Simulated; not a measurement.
Te$_{2}$Pd (P-3m1), relaxed with PBE (plane waves, PAW): a = 4.1036 Å, b = 4.1036 Å, c = 5.2017 Å, α = 90.00°, β = 90.00°, γ = 120.00°.

| Property | Result |
|---|---|
| ΔH_f (eV/atom) | -0.33 |

**Question.** The same phase is relaxed and computed with r²SCAN in the same code. What are the cell and these values now?

**Answer.** a = b = 4.072 Å, c = 5.231 Å, α = β = 90.00°, γ = 120.00°.

- ΔH_f (eV/atom): -0.34

Standing as an ambient phase not checked: Te2Pd, P-3m1 (Te on 2d, Pd on 1a). All cells were relaxed under the symmetry of their starts (and spin orders); stability against distortions was not tested throughout. Rows with no word on spin ran without spin polarisation. Spin–orbit coupling is left out wherever it is not named.

Potentials: the later of the program's two PAW sets.

The program is a plane-wave DFT code.

Formation energies count from the lowest solids of the elements computed at the same level, not from gases.
